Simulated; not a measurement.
Problem. Each is relaxed and computed with an electronic-structure code at the PBE level (PAW). Which is the only one with a gap?
(A) LaN, zinc blende
(B) LaAs12Ru4, Im-3 (La on 2a, As on 24g, Ru on 8c)
(C) InAs, zinc blende
(D) InSb, zinc blende

Solution. A, LaN, zinc blende. LaN: gap 1.17 eV (indirect); InAs: metal; LaAs12Ru4: metal; InSb: metal. In reality InAs and InSb are narrow-gap semiconductors; PBE wrongly closes their gaps. Typed or built starts, not in the databases checked: LaN, zinc blende; LaAs12Ru4, Im-3 (La on 2a, As on 24g, Ru on 8c). All cells were relaxed under the symmetry of their starts (and spin orders); stability against distortions was not tested throughout. Rows with no word on spin ran without spin polarisation. Spin–orbit coupling is left out wherever it is not named.

Potentials: the later of the program's two PAW sets.
